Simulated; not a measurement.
A geometry of SnSe away from equilibrium: step 3 of the relaxation of a generated cell, SnSe placed in the tenorite structure type. The numbers are results of PBEsol (plane waves to 420 eV, PAW, scalar-relativistic), not measurements. Γ-centred k-mesh 6×6×3 on the run's cell (coarser than for final values), Fermi–Dirac smearing 0.05 eV. The plane waves were selected for a different cell earlier on the path.

```
SnSe
1.0
    3.39493    -2.37133    -0.05970
    3.39493     2.37133    -0.05970
   -1.36116     0.00000     7.47985
Sn Se
2 2
Direct
  0.00000   0.50000   0.00000
  0.50000   0.00000   0.50000
  0.62205   0.37795   0.25000
  0.37795   0.62205   0.75000
```

**Question.** What forces act on the atoms (eV/Å)?

**Answer.** 
```json
[
 {"atom": "Sn1", "Fx": "0.00", "Fy": "0.00", "Fz": "0.00"},
 {"atom": "Sn2", "Fx": "0.00", "Fy": "0.00", "Fz": "0.00"},
 {"atom": "Se3", "Fx": "0.00", "Fy": "-0.45", "Fz": "0.00"},
 {"atom": "Se4", "Fx": "0.00", "Fy": "0.45", "Fz": "0.00"}
]
```

The path ends in Fm-3m (No. 225) (rock salt type). No spin polarisation in the result.

The run could not lose the symmetry of its start.

The first start was generated by placing the elements on the sites of a structure type. A measured structure of SnSe has the same space group, Fm-3m (No. 225); the sites were not compared with it. Another known form has space group No. 62.
